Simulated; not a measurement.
# CmCu3 (AuCu3-type structure)

Computed with an electronic-structure code (plane waves, PAW, 420 eV cutoff): PBE+U (U_eff = 4 eV on Cm 5f), scalar-relativistic, collinear spin, Γ-centred 8×8×8 mesh, 0.05 eV Gaussian smearing; PAW files: the program's generated set soft_2.

```cif
data_structure
_symmetry_space_group_name_H-M 'P 1'
_symmetry_Int_Tables_number 1
_cell_length_a 4.1613
_cell_length_b 4.1613
_cell_length_c 4.1613
_cell_angle_alpha 90.000
_cell_angle_beta 90.000
_cell_angle_gamma 90.000
_cell_volume 72.06
loop_
_atom_site_label
_atom_site_type_symbol
_atom_site_fract_x
_atom_site_fract_y
_atom_site_fract_z
_atom_site_occupancy
Cm1 Cm 0.00000 0.00000 0.00000 1
Cu1 Cu 0.00000 0.50000 0.50000 1
Cu2 Cu 0.50000 0.50000 0.00000 1
Cu3 Cu 0.50000 0.00000 0.50000 1
```

The start was a prototype's sites filled with these elements, not a measured cell.

Magnetic state: ferromagnetic, site spin moments Cm 6.88; Cu 0.06 μB.

Task: Which orbitals carry the states at the Fermi level, and how many states are there?

Result: Within 0.1 eV of it: Cm 6d 49 %, Cu 4s 23 %, Cu 3d 22 % (shares among the projected shells; no valence p shell of Cm is among them; no valence p shell of Cu is among them). The density of states at the Fermi level is about 2.4 states/eV per cell, averaged over 0.3 eV.

Density of states (tetrahedra, averaged over 0.5 eV; states/eV per cell of 4 atoms; energy in eV from the Fermi level; projections on Löwdin-orthogonalised atomic orbitals, summed over sites):

```csv
E,total,Cu 3d up,Cu 3d down,Cm 5f up,Cm 5f down,Cm 6d up,Cu 4s
-6.60,0.3,0.0,0.0,0.0,0.0,0.0,0.2
-6.10,0.5,0.0,0.0,0.0,0.0,0.0,0.3
-5.60,9.1,0.3,0.0,8.2,0.0,0.1,0.4
-5.10,6.2,0.1,0.0,5.3,0.0,0.1,0.4
-4.60,1.4,0.2,0.1,0.0,0.0,0.2,0.6
-4.10,3.7,1.0,0.8,0.1,0.0,0.5,0.8
-3.60,8.2,3.1,3.5,0.1,0.0,0.4,0.5
-3.10,16.2,7.4,7.7,0.1,0.0,0.3,0.2
-2.60,25.0,11.8,12.1,0.1,0.0,0.2,0.3
-2.10,8.9,4.1,4.0,0.0,0.0,0.2,0.2
-1.60,1.2,0.2,0.2,0.0,0.0,0.1,0.2
-1.10,0.6,0.1,0.1,0.0,0.0,0.1,0.1
-0.60,2.6,0.5,0.3,0.0,0.0,0.4,1.0
-0.10,2.6,0.3,0.3,0.0,0.0,0.7,0.6
0.40,2.8,0.2,0.2,0.0,0.0,1.2,0.3
0.90,3.3,0.1,0.2,0.0,0.1,1.1,0.2
1.40,2.5,0.1,0.1,0.0,0.2,0.5,0.1
1.90,1.8,0.0,0.1,0.0,0.5,0.3,0.0
2.40,6.8,0.0,0.1,0.0,5.7,0.2,0.1
2.90,7.3,0.0,0.1,0.0,6.4,0.2,0.0
3.40,1.5,0.0,0.0,0.0,0.4,0.3,0.1
3.90,1.8,0.0,0.0,0.0,0.1,0.6,0.1
```

For elements this heavy, spin–orbit coupling would shift levels and gaps; it isn't included here. The run wasn't fully tested for a lower electronic state. Site moments are of spin, integrated over atomic spheres. The moments were started parallel, and the real magnetic order may be another.

Time and hardware: the run behind this (4 atoms in its input, 2 SCF iterations) needed 51 s on 2 threads (processor not recorded). The program was a development build.
